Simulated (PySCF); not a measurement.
## CH5FOSi2 (SMILES F[Si@H]1CO[SiH2]1): properties at several levels of theory

**Molecular properties.** Dipole moment: 0.89 D (B3LYP/def2-TZVP, PySCF) [1]. Dipole moment: 0.54 D (PBE/def2-TZVP, PySCF) [2]. Dipole moment: 0.78 D (PBE/def2-TZVP, PySCF) [1]. Dipole moment: 0.66 D (ωB97X/def2-TZVP, PySCF) [2]. Highest occupied level: -7.65 eV (B3LYP/def2-TZVP, PySCF) [1]. Highest occupied level: -6.54 eV (PBE/def2-TZVP, PySCF) [2]. Highest occupied level: -6.59 eV (PBE/def2-TZVP, PySCF) [1]. Highest occupied level: -10.15 eV (ωB97X/def2-TZVP, PySCF) [2]. Mean static polarisability: 65.4 bohr³ (B3LYP/def2-TZVP, PySCF) [1]. Mean static polarisability: 67.9 bohr³ (PBE/def2-TZVP, PySCF) [1]. Mean static polarisability: 68.8 bohr³ (PBE/def2-TZVP, PySCF) [2]. Mean static polarisability: 65.2 bohr³ (ωB97X/def2-TZVP, PySCF) [2]. Orbital gap: 6.70 eV (B3LYP/def2-TZVP, PySCF) [1]. Orbital gap: 4.88 eV (PBE/def2-TZVP, PySCF) [2]. Orbital gap: 4.96 eV (PBE/def2-TZVP, PySCF) [1]. Orbital gap: 11.43 eV (ωB97X/def2-TZVP, PySCF) [2].

[1] gas phase, geometry B3LYP-D3(BJ)/def2-SVP. [2] gas phase, geometry PBE-D3(BJ)/def2-SVP.

Levels differ between rows, so values are not all on one footing.
